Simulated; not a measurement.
Starting cell, Cu3N (ReO3 type, space group Pm-3m):

```
Cu3N
1.0
    7.65373     0.00000     0.00000
    3.82686     3.82686     0.00000
    3.82686     0.00000     3.82686
N Cu
2 6
Direct
  0.00000   0.00000   0.00000
  0.50000   0.00000   0.00000
  0.25000   0.00000   0.00000
  0.75000   0.00000   0.00000
  0.75000   0.00000   0.50000
  0.25000   0.00000   0.50000
  0.75000   0.50000   0.00000
  0.25000   0.50000   0.00000
```

The atoms are displaced by Q × the pattern below (from a DFPT mode at R = (0.5, 0.5, 0.5), largest move 1; Q in Å), at fixed cell. (q is in reciprocal vectors of the primitive cell; the cell shown is doubled to hold the pattern.)

```
atom       x       y       z
----  ------  ------  ------
Cu3    1.000   0.000   0.000
Cu4   -1.000   0.000   0.000
Cu5    0.000   0.000   1.000
Cu6    0.000   0.000  -1.000
Cu7    0.000   1.000   0.000
Cu8    0.000  -1.000   0.000
```

Atoms not listed stay in place.

Calculation: PBE (plane waves to 420 eV, PAW, scalar-relativistic). k mesh 9×9×9 (Γ-centred), Fermi-Dirac smearing 0.05 eV. The energy includes the smearing's −TS. Cu3N is run without spin polarisation. Cu3N was relaxed with its symmetry unable to fall. ΔE is measured from the undisplaced structure.

```csv
Q (Å),ΔE (meV/cell)
-0.2800,7613
-0.2333,4985
-0.1867,3038
-0.1400,1644
-0.0933,withheld
-0.0467,175
0.0000,0
0.0467,175
0.0933,withheld
0.1400,1644
0.1867,3038
0.2333,4985
0.2800,7613
```

Question: Fit an even polynomial form (powers 2, 4, 6) to the given rows and predict ΔE at Q = -0.0933.

Answer: Least squares on the 11 given rows: ΔE = (79640)·Q² + (211400)·Q⁴ + (145000)·Q⁶, in meV/cell with Q in Å; root-mean-square residual 0.6 meV/cell. At -0.0933 the fit gives 709 meV/cell; the calculation gives 710 meV/cell, so the interpolation is off by -1 (-0.1 %). The quadratic term alone would give 693 meV/cell.

(A displaced cell: forces are minus the slopes of the energy, force constants its curvatures, and phonons follow from these.)
